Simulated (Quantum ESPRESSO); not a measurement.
# Ca2MgPN (changed cell): field gradients at the nuclei

```yaml
crystal:
  lattice:
    - [4.76604, 0.00000, 0.00000]
    - [0.00000, 4.17262, 0.00000]
    - [0.00000, 0.00000, 4.76604]
  atoms:
    - { symbol: Mg, position: [0.50000, 0.00000, 0.50000] }
    - { symbol: Ca, position: [0.00000, 0.50000, 0.50000] }
    - { symbol: Ca, position: [0.50000, 0.50000, 0.00000] }
    - { symbol: P, position: [0.00000, 0.00000, 0.00000] }
    - { symbol: N, position: [0.50000, 0.50000, 0.50000] }
```
The cell was made here from a computed Materials Project entry: one of 3 Ca replaced by Mg, cell and atoms relaxed (PBE without dispersion, pw.x of a modified build of Quantum ESPRESSO, symmetry kept). The parent is Ca3PN in Pm-3m; whether this form has been observed was not checked. The swapped cell is a model, not a known phase. Stability against distortions was not tested.

Principal values are ordered |Vxx| ≤ |Vyy| ≤ |Vzz|, η = (Vxx − Vyy)/Vzz, and C_Q = eQVzz/h is given by its size. Cores are frozen. Against all-electron runs on small test molecules, this scheme's |Vzz| missed by under 1 % on N. Mg, Ca, P had no test against all-electron runs. Static lattice: thermal averaging is not included.

Quadrupole moments taken as inputs (sizes, barn, from the tables of PySCF and pymatgen): ²⁵Mg 0.199, ⁴³Ca 0.0408, ¹⁴N 0.0204.

What do the calculations give at each independent site (field gradients by PBE PAW (JTH datasets; density from pw.x of Quantum ESPRESSO, gradients reconstructed from it by a script), 25 Ha, k-mesh 5×5×5 through Γ)?


```json
[
 {"site": "Mg (atom 1)", "site symmetry": "4/mmm", "Vzz (10²¹ V/m²)": "-5.89", "η_Q": "0.00", "∣C_Q∣ (MHz)": "28.3 (²⁵Mg)"},
 {"site": "Ca (atoms 2, 3)", "site symmetry": "mmm", "Vzz (10²¹ V/m²)": "-8.70", "η_Q": "0.11", "∣C_Q∣ (MHz)": "8.58 (⁴³Ca)"},
 {"site": "P (atom 4)", "site symmetry": "4/mmm", "Vzz (10²¹ V/m²)": "-4.35", "η_Q": "0.00", "∣C_Q∣ (MHz)": "–"},
 {"site": "N (atom 5)", "site symmetry": "4/mmm", "Vzz (10²¹ V/m²)": "3.72", "η_Q": "0.00", "∣C_Q∣ (MHz)": "1.83 (¹⁴N)"}
]
```
